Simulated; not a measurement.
A relaxed structure of MgB₂. Space group P6/mmm (No. 191), AFLOW prototype AB2_hP3_191_a_d (C32, as in AlB2). Computed with PBE (plane waves to 420 eV, PAW, scalar-relativistic).

```cif
data_B2Mg
_chemical_formula_sum 'B2 Mg1'
_space_group_name_H-M_alt 'P 1'
_space_group_IT_number 1
_cell_length_a 3.07419
_cell_length_b 3.07419
_cell_length_c 3.52739
_cell_angle_alpha 90.000
_cell_angle_beta 90.000
_cell_angle_gamma 120.000
loop_
_space_group_symop_operation_xyz
  'x, y, z'
loop_
_atom_site_label
_atom_site_type_symbol
_atom_site_fract_x
_atom_site_fract_y
_atom_site_fract_z
_atom_site_occupancy
B1 B 0.66667 0.33333 0.50000 1
B2 B 0.33333 0.66667 0.50000 1
Mg1 Mg 0.00000 0.00000 0.00000 1
```

```json
{
  "volume_per_atom": "9.62 Å³",
  "density": "2.64 g/cm³",
  "band_gap": "zero (metallic)",
  "Density of states at the Fermi level": "about 0.23 states/eV/atom (0.05 eV Fermi–Dirac broadening, 17×17×13 k-mesh)",
  "shortest_distances": "B–B 1.77 Å; B–Mg 2.50 Å; Mg–Mg 3.07 Å",
  "k-mesh": "17×17×13"
}
```

Band energies at high-symmetry points (eV from the Fermi level; labels of this space group; no spin-orbit coupling), from −5 eV up to 3.3 eV:

```csv
point,energies
Γ,-2.95 0.42 0.42 1.64
M,-2.13 0.22 3.10
K,1.81 1.81
A,0.78 0.78
L,-3.51 -1.85 -1.25
H,-1.96 -1.96
```

No spin polarisation in the result.

The run could not lose the symmetry of its start.

It was reached from a disturbed copy of a P-62m (No. 189) cell, against which it lies -1.74 eV/atom.

The first start was generated by placing the elements on the sites of a structure type. A measured structure of MgB2 has the same space group, P6/mmm (No. 191); the sites were not compared with it.
